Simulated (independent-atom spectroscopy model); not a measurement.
X-ray reflectivity of Ni / Nb / TiSi₂ / MgO

Model calculation of the specular X-ray reflectivity by Parratt recursion with Névot-Croce roughness and Henke factors; no beam divergence or background; θ is the grazing angle of incidence, not 2θ. Photon energy 10000 eV; layers from the top.

```csv
layer,density (g/cm³),thickness (nm),roughness of its top (nm)
Ni,8.25,16.6,0.99
Nb,7.85,22.8,0.43
TiSi₂,3.88,16.9,0.79
MgO,3.58,substrate,0.23
```

| θ (°) | log₁₀ R |
| --- | --- |
| 0.06 | -0.02 |
| 0.07 | -0.02 |
| 0.08 | -0.03 |
| 0.09 | -0.03 |
| 0.1 | -0.03 |
| 0.11 | -0.04 |
| 0.12 | -0.04 |
| 0.13 | -0.04 |
| 0.14 | -0.05 |
| 0.15 | -0.05 |
| 0.16 | -0.06 |
| 0.17 | -0.06 |
| 0.18 | -0.07 |
| 0.19 | -0.07 |
| 0.2 | -0.08 |
| 0.21 | -0.08 |
| 0.22 | -0.09 |
| 0.23 | -0.10 |
| 0.24 | -0.11 |
| 0.25 | -0.12 |
| 0.26 | -0.13 |
| 0.27 | -0.15 |
| 0.28 | -0.17 |
| 0.29 | -0.20 |
| 0.3 | -0.24 |
| 0.31 | -0.31 |
| 0.32 | -0.41 |
| 0.33 | -0.46 |
| 0.34 | -0.54 |
| 0.35 | -0.73 |
| 0.36 | -0.96 |
| 0.37 | -1.04 |
| 0.38 | -1.07 |
| 0.39 | -1.19 |
| 0.4 | -1.42 |
| 0.41 | -1.64 |
| 0.42 | -1.61 |
| 0.43 | -1.46 |
| 0.44 | -1.40 |
| 0.45 | -1.45 |

The reflectivity stays below one half from 0.31° on. Away from its ends the grid shows 1 minimum deeper than 0.02 in log₁₀ R, and log₁₀ R is -1.5 at 0.45°.
